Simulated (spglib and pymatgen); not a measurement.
## AgCl: one structure

Space group P2₁/m (No. 11); a = 3.9269 Å, b = 4.0030 Å, c = 5.5994 Å, α = γ = 90.00°, β = 95.63°

```csv
atom,site,symmetry,x,y,z
Ag,2e,m,0.1840,0.2500,0.2181
Cl,2e,m,0.2923,0.2500,0.7374
```

Question: With the formal charges Ag +1, Cl -1, give the electrostatic site potentials and the Ewald energy per formula unit.

Answer: Ewald energy -8.79 eV per AgCl (-849 kJ/mol). Potentials: Ag (2e) -8.74 V, Cl (2e) 8.85 V (zero of potential: the cell average). This is the point-charge term alone, without repulsion, polarisation or covalency.

Coordinates from mp-570687 of the Materials Project (computed, not measured). Analysis: spglib and pymatgen, 0.01 Å.
